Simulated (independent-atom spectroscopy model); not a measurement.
Angle-resolved photoemission from 0.56 nm Sn on Al₂O₃

Calculated: angle-resolved photoelectron peak ratio of a uniform film on a substrate, with effective attenuation lengths from TPP-2M inelastic mean free paths (nominal band gaps) corrected for elastic scattering by the single-scattering albedo, Dirac-Hartree-Slater cross sections, magic-angle geometry in the dipole approximation. Angles are from the surface normal. Film Sn (7.07 g/cm³) on Al₂O₃ (3.95 g/cm³), photon energy 5414.7 eV, peaks Sn 2p3/2 (film) and Al 1s (substrate).

Attenuation lengths: 2.50 nm for the film peak in the film, 5.83 nm for the substrate peak in the film and 6.94 nm in the substrate.

The ratio is R = R∞·[1 − exp(−d/(L_f cos θ))]/exp(−d/(L_s cos θ)), with L_f and L_s the first two lengths and R∞ = 2.422 the ratio of the bulk signals, which holds the third.

| emission angle (°) | film/substrate ratio |
| --- | --- |
| 0 | 0.535 |
| 10 | 0.543 |
| 20 | 0.569 |
| 30 | 0.617 |
| 40 | 0.696 |
| 45 | 0.753 |
| 50 | 0.827 |
| 55 | 0.926 |
